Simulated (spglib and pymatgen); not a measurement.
```cif
data_H3KMg
_chemical_formula_sum 'K1 Mg1 H3'
_space_group_name_H-M_alt 'Pm-3m'
_space_group_IT_number 221
_space_group_name_Hall '-P 4 2 3'
_cell_length_a 3.98810
_cell_length_b 3.98810
_cell_length_c 3.98810
_cell_angle_alpha 90.000
_cell_angle_beta 90.000
_cell_angle_gamma 90.000
loop_
_atom_site_label
_atom_site_type_symbol
_atom_site_symmetry_multiplicity
_atom_site_Wyckoff_symbol
_atom_site_fract_x
_atom_site_fract_y
_atom_site_fract_z
_atom_site_occupancy
K1 K 1 a 0.00000 0.00000 0.00000 1
Mg1 Mg 1 b 0.50000 0.50000 0.50000 1
H1 H 3 c 0.00000 0.50000 0.50000 1
```

Problem. How many optical modes are there at Γ, of which symmetry, and which show in IR and Raman spectra?

Solution. Point group m-3m, 5 atoms in the primitive cell, 15 modes. Γ = 4T1u + T2u. Acoustic: T1u. IR active: 3T1u. Raman active: none. Silent: T2u. (Labels as in phonopy's character tables, standard setting.)

Problem. Which tensor components does the point group allow?

Solution. 
* **Point group**: m-3m
* **Centre of inversion**: yes
* **Chiral (Sohncke) group**: no
* **Spontaneous polarisation**: forbidden
* **Dielectric tensor**: 1 independent; non-zero ε11, ε22, ε33
* **Piezoelectric tensor**: all zero
* **Elastic tensor**: 3 independent; non-zero C11, C12, C13, C22, C23, C33, C44, C55, C66

(Cartesian frame: a along x, b in the xy plane; Voigt indices.)

The structure is the DFT-relaxed one (GGA, GGA+U or r2SCAN) of Materials Project entry mp-23737. By spglib and pymatgen, symprec 0.01 Å.
